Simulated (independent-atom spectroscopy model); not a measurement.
**BaPb: electron backscattering and penetration**

Material: BaPb, density 6.786 g/cm³ (from a DFT-relaxed cell). Monte Carlo simulation with 6000 electron tracks, free-atom Dirac elastic cross sections and the Joy-Luo stopping power; no straggling, secondaries or channelling.

Beam tilt 0° from the normal.

| beam (keV) | backscatter coefficient | mean exit energy / beam energy | depth holding 99 % of tracks (nm) | median deposition depth (nm) | radius holding 90 % of exits (nm) |
| --- | --- | --- | --- | --- | --- |
| 3 | 0.44 | 0.73 | 99 | 27 | 43 |
| 7 | 0.45 | 0.77 | 300 | 89 | 140 |
| 10 | 0.45 | 0.76 | 510 | 150 | 250 |

Run: 0.78 s of CPU time on 1 thread of Intel(R) Xeon(R) Processor @ 2.60GHz (shared host), peak memory 0.87 GiB.
